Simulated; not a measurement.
AlN (wurtzite, P6_3mc) under volume change, PBE in a plane-wave PAW code, shape and atoms relaxed at each volume.

| V (Å³/atom) | E − E(relaxed) (meV/atom) | P (GPa) | gap on the k-mesh (eV) |
|---|---|---|---|
| 9.683 | 60.5 | 21.82 | 4.82 |
| 10.002 | 25.5 | 13.46 | 4.55 |
| 10.321 | 6.1 | 6.25 | 4.30 |
| 10.641 | 0.0 | 0.00 | 4.04 |
| 10.960 | 5.5 | -5.39 | 3.79 |
| 11.279 | 21.0 | -10.04 | 3.56 |
| 11.598 | 45.1 | -14.05 | 3.33 |

Problem. What does a third-order Birch–Murnaghan fit give for V₀, B₀ and B′?

Solution. V₀ = 10.64 Å³/atom, B₀ = 193 GPa, B′ = 3.9.

Problem. How does the gap respond to pressure near equilibrium?

Solution. dE_g/d ln V ≈ -8.3 eV, so dE_g/dP = −(dE_g/d ln V)/B₀ ≈ 43 meV/GPa (for the gap sampled on this mesh).

The PBE relaxation kept the symmetry of its start.

Potentials: the earlier of the program's two PAW sets.
